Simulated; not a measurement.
CaO (rock salt, Fm-3m) under volume change, LDA in a plane-wave PAW code, scaled uniformly.

```tsv
V (Å³/atom)	E − E(relaxed) (meV/atom)	P (GPa)	gap on the k-mesh (eV)
11.870	50.2	14.93	3.35
12.261	…	…	…
12.653	5.0	4.18	3.43
13.044	0.0	-0.01	3.45
13.435	4.5	-3.58	3.47
13.827	…	…	…
14.218	36.5	-9.20	3.49
```

Q: Fill in the missing entries.

A: 
- 12.261, E − E(relaxed) (meV/atom): 21.0
- 12.261, P (GPa): 9.12
- 12.261, gap on the k-mesh (eV): 3.39
- 13.827, E − E(relaxed) (meV/atom): 17.2
- 13.827, P (GPa): -6.62
- 13.827, gap on the k-mesh (eV): 3.48

Q: What does a third-order Birch–Murnaghan fit give for V₀, B₀ and B′?

A: V₀ = 13.04 Å³/atom, B₀ = 129 GPa, B′ = 4.4.

Q: How does the gap respond to pressure near equilibrium?

A: The gap narrows under pressure: dE_g/dP = −(dE_g/d ln V)/B₀ ≈ -5.8 meV/GPa (for the gap sampled on this mesh).

The cell was relaxed with LDA under the symmetry of its start; phonons on a q-mesh show no instability.

Potentials: the later of the program's two PAW sets.
